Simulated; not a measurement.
Input file of a DFT run on RaRe with the program:

```yaml
crystal:
  lattice:
    - [4.1415457602, 0.0, 0.0]
    - [0.0, 4.1415457602, 0.0]
    - [0.0, 0.0, 4.1415457602]
  atoms:
    - { symbol: Ra, position: [0.0, 0.0, 0.0] }
    - { symbol: Re, position: [0.5, 0.5, 0.5] }
basis:
  ecutwfc: 600
  ecutrho_ratio: 5
kpoints:
  mp_grid: { grid: [8, 8, 8] }
hamiltonian:
  xc: pbe
scf:
  occupations: { method: gaussian, width: 0.05 }
output:
  forces: true
  stress: true
  eigenvalues: true
```

The structure was built from a prototype; whether the compound forms in it isn't claimed.

Output, machine lines left out:

```
Pseudopotentials: kind: paw
Pseudopotential: Ra, paw, valence charge 20, recommended cutoff 540 eV (normal), Ra.paw
Pseudopotential: Re, paw, valence charge 15, recommended cutoff 420 eV (normal), Re.paw
Crystal: 2 atoms, lattice volume = 71.037 Å³
Basis set: ecut = 600 eV, 2373 PW (Γ), exchange–correlation on 80×80×80 points (8 copies of the dense FFT grid, shifted against one another)
Bands: 22, of which v1, the nominal top of the filled ones, is band 18 counted from 1 (17 counted from 0)
Symmetry: 48 space group operations
Space group: Pm-3m (ITA 221), of the structure as read, at distance tolerance 4.1e-5 Å
k-points: 35 of 512
Initial density: superposition of atomic densities (chi_scale 0.1, normalization cell, long waves kept (reshape's long-wave potential 0.00 eV rms))
Initial wavefunctions: pseudopotential atomic-orbital guess
Functional: x = pbe(κ = 0.804, μ = 0.21951), c = pbe(β = 0.06672)
```

```
SCF iter   1: F=—  HF=-26223.785115 eV  |F-HF|=—  |Δ(HF+E_count)|=         —  Δρ=9.18e-2  dr2=1.50e1
SCF iter   2: F=—  HF=-26221.497213 eV  |F-HF|=—  |Δ(HF+E_count)|=    2.29e0  Δρ=2.00e-2  dr2=2.68e-1
SCF iter   3: F=—  HF=-26221.444516 eV  |F-HF|=—  |Δ(HF+E_count)|=   5.27e-2  Δρ=1.17e-2  dr2=1.18e-1
SCF iter   4: F=—  HF=-26221.408066 eV  |F-HF|=—  |Δ(HF+E_count)|=   3.65e-2  Δρ=3.02e-3  dr2=1.77e-2
SCF iter   5: F=—  HF=-26221.403332 eV  |F-HF|=—  |Δ(HF+E_count)|=   4.73e-3  Δρ=6.72e-4  dr2=4.89e-4
SCF iter   6: F=—  HF=-26221.403258 eV  |F-HF|=—  |Δ(HF+E_count)|=   7.42e-5  Δρ=9.30e-5  dr2=4.53e-6
SCF iter   7: F=—  HF=-26221.403261 eV  |F-HF|=—  |Δ(HF+E_count)|=   3.32e-6  Δρ=3.12e-5  dr2=8.79e-7
SCF iter   8: F=-26221.403262 eV  HF=-26221.403262 eV  |F-HF|=4.82e-9  |Δ(HF+E_count)|=   8.96e-8  Δρ=7.57e-6  dr2=5.93e-8
```

```
SCF 1 converged in 8 iterations: F = -26221.403262 eV  dr2 = 5.93e-8
SCF converged after 8 iterations
Free energy (F): -26221.403262 eV
E sigma→0 (E₀):  -26221.396363 eV
Entropy (-TS):   -0.013797 eV (-6.899 meV/atom)
Fermi energy:    11.245727 eV
--- Forces (eV/Å), atoms counted from 1 ---
  atom   1  Ra     0.00000000     0.00000000     0.00000000
  atom   2  Re     0.00000000     0.00000000     0.00000000
--- Stress (GPa, compression-positive) ---
       -6.337008       0.000000       0.000000
        0.000000      -6.337008       0.000000
        0.000000       0.000000      -6.337008
  P = ⅓ Tr σ = -6.3370 GPa (-63.370 kbar)
```

In short (PBE): pressure -6.3 GPa, gap on the mesh zero (metallic).

These numbers lack spin–orbit coupling.

Time and hardware: of two timed runs behind this (PBE single point; inputs of 2 atoms), the shorter needed 14 s of wall time and the longer 44 s, on 2 threads (processor not recorded). The program was a development build.
